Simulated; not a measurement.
# TiHg: stiffness from a series of strains

```xyz
2
Lattice="3.0090 0.0000 0.0000 0.0000 3.0090 0.0000 0.0000 0.0000 4.0410" Properties=species:S:1:pos:R:3 pbc="T T T"
Ti    1.5045    1.5045    2.0205
Hg    0.0000    0.0000    0.0000
```

Atom numbers follow the list: Ti1, Hg2.

The geometry is COD entry 1522697, unchecked; take it as a test cell.

Spin–orbit coupling is left out, though it moves levels of the heavy atoms by tenths of an eV or more.

All numbers below come from an electronic-structure code, DFT, LDA, all-electron LAPW, scalar-relativistic.

The runs use a Γ-centred 14×14×10 k mesh, Fermi–Dirac smearing of 0.08 eV, basis error target 1 meV/atom, no spin polarisation.

The strain is applied along the Cartesian axes of the cell as listed (the other components stay zero). Fractional coordinates are held (clamped ions).

σ is the change of stress from the unstrained cell, whose pressure is -6.65 GPa (positive in compression); in σ tension is positive, so slopes are stress–strain coefficients at that pressure. In a metal the k mesh adds noise.

Only quantities that a quadratic follows smoothly over the whole series are listed; rougher ones are left out.

```
εxx = εyy  σzz (GPa)  σxx (GPa)
  -0.0200      -3.96      -4.80
  -0.0100      -1.89      -2.25
   0.0000       0.00       0.00
   0.0200       3.26       3.73
```

(1) Fit the series and read off the stiffness at zero strain.

(2) One run, at εxx = εyy = 0.0100, is withheld. Predict its row.

Answers

(1) Least-squares fits y = p0 + p1 x + p2 x² to the rows give σzz (GPa): p1 = 180, p2 = -880; σxx (GPa): p1 = 213, p2 = -1400. So C13 + C23 = 180 GPa and C11 + C12 = 213 GPa, for these axes.

(2) The fits give 1.72, 2.00; the run gave 1.71, 1.99.

Time and hardware: 5 timed runs behind this (inputs of 2 atoms) needed 34 to 40 s of wall time each (median 36 s), on one thread of Intel Xeon 6975P-C (Granite Rapids). Launch command: `dft run input.yaml --threads 1 --pin off --max-ram 3072MiB --backend cpu --events-out ev --progress --plain --runs-dir out`. The hosts were shared with other jobs. The program was a development build.
